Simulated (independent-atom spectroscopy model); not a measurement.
## KThCuS₃: neutron scattering length density

Material: KThCuS₃, density 4.804 g/cm³ (from a cell in the Crystallography Open Database). Calculated from tabulated bound coherent scattering lengths (real part) and cross sections, with absorption scaled as 1/v; nuclear scattering only.

Input settings:

```yaml
task: "neutron"
elements: ["K", "Th", "Cu", "S"]
counts: [1, 1, 1, 3]
density: 4.804   # g/cm^3
wavelength: 10.0   # A
hydrogen: "none present"
```

Wavelength 10 Å.

* Scattering length density: 2.03 × 10⁻⁶ Å⁻²
* Critical q: 0.0101 Å⁻¹
* Absorption coefficient: 0.554 cm⁻¹
* Incoherent coefficient: 0.00565 cm⁻¹
* N × coherent cross section (no crystal structure): 0.172 cm⁻¹
* 1/e length, absorption and incoherent: 17.9 mm
* X-ray scattering length density at Cu Kα (rₑNΣf₁, Henke): 34.5 × 10⁻⁶ Å⁻²
